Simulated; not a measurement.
An input:

Input:
```yaml
crystal:
  lattice:
    - [-2.1785480728, 3.4126357607, 3.7320843648]
    - [2.1785480728, -3.4126357607, 3.7320843648]
    - [2.1785480728, 3.4126357607, -3.7320843648]
  atoms:
    - { symbol: Lu, position: [0.777810237, 0.527810237, 0.25] }
    - { symbol: Lu, position: [0.222189763, 0.472189763, 0.75] }
    - { symbol: Zn, position: [0.2057993123, 0.1659224797, 0.0398768325] }
    - { symbol: Zn, position: [0.7942006877, 0.8340775203, 0.9601231675] }
    - { symbol: Zn, position: [0.6260456472, 0.1659224797, 0.4601231675] }
    - { symbol: Zn, position: [0.3739543528, 0.8340775203, 0.5398768325] }
kpoints:
  mp_grid: { grid: [11, 11, 11] }
  band_path:
    path:
      - [[0.0, 0.0, 0.0], [0.5, 0.5, -0.5], [0.3351866224, 0.6648133776, -0.3351866224]]  # Γ-X-F_2
      - [[-0.3351866224, 0.3351866224, 0.3351866224], [0.0, 0.0, 0.0], [0.4590340227, -0.4590340227, 0.4590340227]]  # Σ_0-Γ-Y_0
      - [[0.5409659773, 0.4590340227, -0.4590340227], [0.5, 0.5, -0.5]]  # U_0-X
      - [[0.0, 0.0, 0.0], [0.0, 0.5, 0.0], [0.25, 0.25, 0.25], [0.5, 0.0, 0.0], [0.0, 0.0, 0.0], [0.0, 0.0, 0.5], [0.25, 0.25, 0.25]]  # Γ-R-W-S-Γ-T-W
    npoints: 10
hamiltonian:
  xc: r2scan
  pseudopotentials: { kind: paw }
scf:
  n_extra_bands: 12
  convergence: { dr2_threshold: 0.0000000001 }
  occupations: { method: gaussian, width: 0.1 }
checkpoint: { write: metal.run }
output:
  forces: true
  stress: true
  eigenvalues: true
  cutoff_correction: 700 eV
  dos:
    e_range: [-15.0, 12.0]
    de: 0.05
    nscf_kmesh: { grid: [17, 17, 17] }
    projected: { site_lists: { cell: [Lu, Zn] } }
```

**Question.** How many symmetry operations and irreducible k-points will the run report?

**Answer.** 8 operations, 216 of 1331 k-points.

**Question.** With a cutoff of 500 eV, how many plane waves at Γ?

**Answer.** 2791.

It took roughly 8 core-minutes on shared server cores.

Space group Imma. The workflow started from a Materials Project entry (that database holds measured and hypothetical structures alike); the Crystallography Open Database copy checked does not list it. Whether it is the stable phase at ambient conditions was not checked. The cell was relaxed with r²SCAN under the symmetry of its start; its stability against distortions is not shown here. Spin–orbit coupling is left out wherever it is not named.

Potentials: the later of the program's two PAW sets.

The program is a plane-wave DFT code.
